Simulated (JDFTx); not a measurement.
An input for JDFTx (a modified build) (Zr3Al(100), linear PCM (GLSSA13), water, 1 M NaCl; bohr, hartree) and the course of its log:

```
lattice \
  8.2708399187 0.0000000000 0.0000000000 \
  0.0000000000 8.2708399187 0.0000000000 \
  0.0000000000 0.0000000000 46.8652078907
coords-type Lattice
ion Al 0.0000000000 0.0000000000 -0.0882407260 0
ion Al 0.0000000000 0.0000000000 0.0882407260 0
ion Zr 0.0000000000 0.5000000000 -0.1724867536 0
ion Zr 0.5000000000 0.0000000000 -0.1724867536 0
ion Zr 0.5000000000 0.5000000000 -0.0882407260 0
ion Zr 0.0000000000 0.5000000000 0.0000000000 0
ion Zr 0.5000000000 0.0000000000 0.0000000000 0
ion Zr 0.5000000000 0.5000000000 0.0882407260 0
ion Zr 0.0000000000 0.5000000000 0.1724867536 0
ion Zr 0.5000000000 0.0000000000 0.1724867536 0
ion-species pseudo/al_pbe_v1.upf
ion-species pseudo/zr_pbe_v1.upf
elec-cutoff 20 100
elec-ex-corr gga-PBE
coulomb-interaction Slab 001
coulomb-truncation-embed 0 0 0
kpoint-folding 6 6 1
elec-smearing Fermi 0.01
elec-n-bands 68
electronic-scf nIterations 100 energyDiffThreshold 1e-08
fluid LinearPCM
pcm-variant GLSSA13
fluid-solvent H2O
fluid-cation Na+ 1
fluid-anion Cl- 1
fluid-minimize nIterations 400 knormThreshold 1e-12
wavefunction read vac.wfns
elec-initial-eigenvals vac.eigenvals
dump-name f0.$VAR
dump End State Ecomponents EigStats BandEigs Forces ElecDensity IonicPositions Fillings Kpoints Dtot FluidDebug BoundCharge FluidDensity
```

```
[one cycle in 5 is shown, and the last three; fluid-solver lines are left out]
	FillingsUpdate:  mu: -0.131804190  nElectrons: 102.000000
SCF: Cycle:  0   F: -381.863237860671745   dF: -5.048e-05   |Residual|: 4.484e-03   |deigs|: 4.959e-05
	FillingsUpdate:  mu: -0.119298919  nElectrons: 102.000000
SCF: Cycle:  5   F: -381.864246658140758   dF: -1.383e-04   |Residual|: 6.701e-04   |deigs|: 4.921e-03
	FillingsUpdate:  mu: -0.106554276  nElectrons: 102.000000
SCF: Cycle: 10   F: -381.864487269075028   dF: -5.865e-05   |Residual|: 7.666e-04   |deigs|: 3.742e-03
	FillingsUpdate:  mu: -0.105363107  nElectrons: 102.000000
SCF: Cycle: 15   F: -381.864552548065433   dF: -4.317e-05   |Residual|: 4.266e-04   |deigs|: 1.789e-03
	FillingsUpdate:  mu: -0.104972026  nElectrons: 102.000000
SCF: Cycle: 20   F: -381.864568184154450   dF: +1.932e-05   |Residual|: 5.142e-04   |deigs|: 8.739e-04
	FillingsUpdate:  mu: -0.105424729  nElectrons: 102.000000
SCF: Cycle: 25   F: -381.864555039958248   dF: +1.323e-04   |Residual|: 7.882e-04   |deigs|: 5.692e-03
	FillingsUpdate:  mu: -0.104503850  nElectrons: 102.000000
SCF: Cycle: 30   F: -381.864583713732827   dF: +4.328e-05   |Residual|: 6.154e-04   |deigs|: 1.100e-03
	FillingsUpdate:  mu: -0.104947645  nElectrons: 102.000000
SCF: Cycle: 35   F: -381.864562419122876   dF: +6.722e-05   |Residual|: 6.095e-04   |deigs|: 1.766e-03
	FillingsUpdate:  mu: -0.100139087  nElectrons: 102.000000
SCF: Cycle: 40   F: -381.864709259059907   dF: -6.981e-05   |Residual|: 8.328e-04   |deigs|: 2.081e-03
	FillingsUpdate:  mu: -0.105309450  nElectrons: 102.000000
SCF: Cycle: 45   F: -381.864557928009617   dF: +3.442e-05   |Residual|: 6.833e-04   |deigs|: 1.421e-03
	FillingsUpdate:  mu: -0.102912644  nElectrons: 102.000000
SCF: Cycle: 50   F: -381.864638681022825   dF: +4.098e-06   |Residual|: 5.863e-04   |deigs|: 4.301e-04
	FillingsUpdate:  mu: -0.104188495  nElectrons: 102.000000
SCF: Cycle: 55   F: -381.864592450598366   dF: +1.686e-05   |Residual|: 5.813e-04   |deigs|: 5.832e-04
	FillingsUpdate:  mu: -0.101841410  nElectrons: 102.000000
SCF: Cycle: 60   F: -381.864647019295091   dF: -9.309e-05   |Residual|: 8.639e-04   |deigs|: 3.365e-03
	FillingsUpdate:  mu: -0.082836051  nElectrons: 102.000000
SCF: Cycle: 65   F: -381.860271256585065   dF: +1.436e-03   |Residual|: 7.877e-03   |deigs|: 2.420e-03
	FillingsUpdate:  mu: -0.099039118  nElectrons: 102.000000
SCF: Cycle: 70   F: -381.864725730360533   dF: -9.816e-05   |Residual|: 1.521e-03   |deigs|: 3.098e-03
	FillingsUpdate:  mu: -0.096510163  nElectrons: 102.000000
SCF: Cycle: 75   F: -381.864779725983226   dF: -1.441e-05   |Residual|: 1.789e-03   |deigs|: 1.960e-04
	FillingsUpdate:  mu: -0.097396582  nElectrons: 102.000000
SCF: Cycle: 80   F: -381.864833239401378   dF: -1.910e-05   |Residual|: 5.041e-04   |deigs|: 9.032e-04
	FillingsUpdate:  mu: -0.095892547  nElectrons: 102.000000
SCF: Cycle: 85   F: -381.864860220374112   dF: +7.134e-06   |Residual|: 4.410e-04   |deigs|: 8.506e-04
	FillingsUpdate:  mu: -0.093834886  nElectrons: 102.000000
SCF: Cycle: 90   F: -381.864883607992340   dF: -8.127e-06   |Residual|: 1.750e-04   |deigs|: 9.866e-04
	FillingsUpdate:  mu: -0.093597472  nElectrons: 102.000000
SCF: Cycle: 95   F: -381.864889780027340   dF: +2.380e-06   |Residual|: 2.291e-04   |deigs|: 9.343e-05
	FillingsUpdate:  mu: -0.096073363  nElectrons: 102.000000
SCF: Cycle: 97   F: -381.864856434486228   dF: +2.937e-05   |Residual|: 3.799e-04   |deigs|: 2.100e-03
	FillingsUpdate:  mu: -0.093341723  nElectrons: 102.000000
SCF: Cycle: 98   F: -381.864890621324264   dF: -3.419e-05   |Residual|: 1.385e-04   |deigs|: 2.708e-03
	FillingsUpdate:  mu: -0.092671207  nElectrons: 102.000000
SCF: Cycle: 99   F: -381.864903053962621   dF: -1.243e-05   |Residual|: 1.602e-04   |deigs|: 6.694e-04
SCF: None of the convergence criteria satisfied after 100 iterations.
IonicMinimize: Iter:   0  F: -381.864903053962621  |grad|_K:  0.000e+00
IonicMinimize: Converged (|grad|_K<1.000000e-04).
```

This run gave no converged result. The electronic loop ended without meeting its threshold, so the last energy, levels and forces aren't results.
